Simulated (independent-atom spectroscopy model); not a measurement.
Calculated thin-foil intensities (RBEB ionisation, xraylib yields and rates) for an ideal detector. Only a fixed set of main lines is modelled (Kα, Kβ; from Sc Lℓ, Lη, Lα, Lβ1-4,6,15, Lγ1-3; from Gd Mα and Mβ, which are rough), and Siegbahn partners within 80 eV are merged at their weighted mean. Lines under 0.5 % are left out. Conditions: 80 keV beam, spectrum up to 20 keV.

Question: Which composition gives this spectrum?

```csv
energy (keV),relative intensity
0.525,100.0
1.773,76.0
1.834,23.9
2.767,0.84
3.133,22.4
3.317,8.6
3.389,2.2
3.528,2.3
3.690,21.9
3.718,0.89
4.013,2.8
7.387,1.7
8.391,36.4
9.525,2.4
9.672,15.9
9.819,3.0
9.960,6.5
11.285,3.0
11.646,1.4
```

In this model the signal per atom, relative to the largest, is 0.329 for the peak at 0.525, 1.00 for the peak at 1.773, 0.590 for the peak at 3.133, 0.578 for the peak at 3.690.

A. Ca₂CdW₂O₈
B. Ca₂Cd₂WO₇
C. CaCdW₂O₈
D. Ca₂CdW₄O₁₆

Answer: C. Assignments: 0.525 O Kα1,2, 1.773 W Mα1,2, 1.834 W Mβ, 2.767 Cd Lℓ, 3.133 Cd Lα1,2, 3.317 Cd Lβ1, 3.389 Cd Lβ3,4, 3.528 Cd Lβ2,15, 3.690 Ca Kα1,2, 3.718 Cd Lγ1, 4.013 Ca Kβ1,3, 7.387 W Lℓ, 8.391 W Lα1,2, 9.525 W Lβ4, 9.672 W Lβ1, 9.819 W Lβ3, 9.960 W Lβ2,15, 11.285 W Lγ1, 11.646 W Lγ2,3. Intensity over signal per atom gives O 100.0/0.329 ≈ 300, W 76.0/1.00 ≈ 76, Cd 22.4/0.590 ≈ 38, Ca 21.9/0.578 ≈ 38, in the ratio 8 : 2 : 1 : 1.
